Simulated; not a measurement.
## GdNbO4 and its competing phases

The calculation used an electronic-structure code, DFT PBE, scalar-relativistic, plane waves, PAW. All cells share a 420 eV cutoff and Γ-centred k meshes spaced at most about 0.3 Å⁻¹ (2π included). Spin is collinear.

Energies over the elements count from the elements' standard structures at the same level (O₂ as a molecule), with no fitted energy shifts.

Temperature and zero-point effects are left out. The 4f shell of Gd is treated without a Hubbard U, which places its levels poorly. Another magnetic order may lie lower.

The competitors are the elements and 11 reference phases of this chemical system (from databases or known types, among them Gd2O3, GdNbO4, GdO, Nb12O29, Nb2O3, Nb2O5, Nb2O7, Nb4O5), relaxed at the same level; other known phases may be missing.

The candidate was reached from: random cell.

```cif
data_structure
_symmetry_space_group_name_H-M 'P-43m'
_symmetry_Int_Tables_number 215
_cell_length_a 4.6751
_cell_length_b 4.6751
_cell_length_c 4.6751
_cell_angle_alpha 90.000
_cell_angle_beta 90.000
_cell_angle_gamma 90.000
_cell_volume 102.18
loop_
_atom_site_label
_atom_site_type_symbol
_atom_site_symmetry_multiplicity
_atom_site_Wyckoff_symbol
_atom_site_fract_x
_atom_site_fract_y
_atom_site_fract_z
_atom_site_occupancy
Gd1 Gd 1 a 0.00000 0.00000 0.00000 1
Nb1 Nb 1 b 0.50000 0.50000 0.50000 1
O1 O 4 e 0.27077 0.27077 0.72923 1
```

Task: Is it stable, and against what?

Result: Not the lowest form: another structure of the same formula lies lower. Its formation energy is -2.898 eV/atom. The lowest competing phase at this composition is this:

| phase | space group | source | share of atoms | ΔE_f (eV/atom) |
| --- | --- | --- | --- | --- |
| GdNbO4 | C2/c (No. 15) | Materials Project | 1.0000 | -3.133 |

The candidate lies 0.23 eV/atom above this phase (0.24 eV/atom from unrounded values). The candidate matches no cell in the subsets of the Crystallography Open Database and the Materials Project at hand. A phase this far over the hull is unlikely to be made. It carries parallel moments up to 6.8 μB.
